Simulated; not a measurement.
**Computed properties of RaF2**

```
Ra F
1.0
     0.00000    3.18400    3.18400
     3.18400    0.00000    3.18400
     3.18400    3.18400    0.00000
Ra F
1 2
Cartesian
  0.0000 0.0000 0.0000
  1.5920 1.5920 1.5920
  4.7760 4.7760 4.7760
```

Atoms are numbered in the order listed.

The cell is COD entry 1010655, as deposited and not checked against the literature; nothing was relaxed. It is an old determination, and later ones may differ.

No spin–orbit coupling, which matters for the heavy atoms here.

These are results of an electronic-structure code, DFT, PBE, all-electron LAPW, scalar-relativistic, not measurements.

Sampling and basis: a Γ-centred 8×8×8 k mesh, Fermi–Dirac smearing of 0.03 eV, basis error target 0.5 meV/atom, no spin polarisation.

```json
{"Pressure at this cell": "1.82 GPa", "Band gap": "6.07 eV, indirect from the line K (0.375, 0.375, 0.75)–Γ to Γ", "Smallest direct gap on the path": "6.24 eV", "Löwdin charges (with 0.21 e of the cell spilling out of the atomic basis, so their sizes and signs hang on that basis)": "Ra1 1.79, F2 -0.79 e", "Volume per atom": "21.52 Å³"}
```

Time and hardware: the run behind this (3 atoms in its input) took 30 s of wall time on one thread (processor not recorded). The program was a development build.
